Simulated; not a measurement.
Zr2H2NO2:
```xyz
7
Lattice="3.2937 0.0000 0.0000 -1.6469 2.8525 0.0000 0.0000 0.0000 40.0000" Properties=species:S:1:pos:R:3 pbc="T T F"
H      0.0000     1.9016    16.4977
O      0.0000     1.9016    17.4734
Zr     1.6469     0.9508    18.8087
N      0.0000     0.0000    20.0000
Zr     0.0000     1.9016    21.1913
O      1.6469     0.9508    22.5266
H      1.6469     0.9508    23.5023
```
The layer is periodic in x and y and isolated along z.

Relaxed with PBE.

Q: Tabulate the total density of states from the unnamed program at the PBE level (PAW).

A: States/eV per cell of 7 atoms, means over 0.25 eV bins, energy of the bin centre from the Fermi level.

```tsv
E (eV)	total
-7.85	0.00
-7.60	0.75
-7.35	1.43
-7.10	2.27
-6.85	7.28
-6.60	2.76
-6.35	6.34
-6.10	6.67
-5.85	4.65
-5.60	5.75
-5.35	7.00
-5.10	7.41
-4.85	3.01
-4.60	0.68
-4.35	0.00
-4.10	0.00
-3.85	0.00
-3.60	0.00
-3.35	0.00
-3.10	0.00
-2.85	0.10
-2.60	0.78
-2.35	0.85
-2.10	0.92
-1.85	1.01
-1.60	1.19
-1.35	1.32
-1.10	0.75
-0.85	0.52
-0.60	0.63
-0.35	1.91
-0.10	2.16
0.15	2.46
0.40	2.10
0.65	2.03
0.90	2.02
1.15	2.13
1.40	2.78
1.65	5.29
1.90	6.65
2.15	5.89
```

Space group P-3m1 (M2XT2 MXene (fcc sites)-type). The layer was typed in or built on a layer type; whether it exists free-standing was not checked. Symmetry was held in the PBE relaxation; its stability against distortions is not shown here. The workflow began spin-polarised and lost its moments. Spin–orbit coupling is left out wherever it is not named.

Potentials: the later of the program's two PAW sets.
